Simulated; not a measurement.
Relaxed-ion elastic tensor of TeMo (rock salt, Fm-3m) in GPa (Voigt order), r²SCAN in a plane-wave PAW code; density 8.69 g/cm³, 21.35 Å³ per atom.

```
  277   39.1   39.1    0.0    0.0    0.0
 39.1    277   39.1    0.0    0.0    0.0
 39.1   39.1    277    0.0    0.0    0.0
  0.0    0.0    0.0  -58.9    0.0    0.0
  0.0    0.0    0.0    0.0  -58.9    0.0
  0.0    0.0    0.0    0.0    0.0  -58.9
```

Question: Is the crystal mechanically stable?

Answer: No: the smallest eigenvalue of C is -58.9 GPa.

The start of the workflow was typed in or built on a structure type; neither database checked (COD, Materials Project) lists it. Its standing as an ambient phase is unchecked. Symmetry was held in the r²SCAN relaxation. At this level the phase is mechanically unstable. No spin polarisation was allowed. Its formation energy is positive at this level, so it is also unstable against separation into the elements. As this level gives no gap, shear constants depend on the k-mesh and smearing (Fermi–Dirac, 0.1 eV here). On the denser mesh and wider smearing of the elastic run this cell carries a stress of 0.6 GPa. Scalar-relativistic: spin–orbit coupling is off unless named, which matters more the heavier the elements.

Potentials: the earlier of the program's two PAW sets. The files were generated under PBE; for other functionals the program regenerates the frozen cores, and for LDA and PBEsol the local potential too.
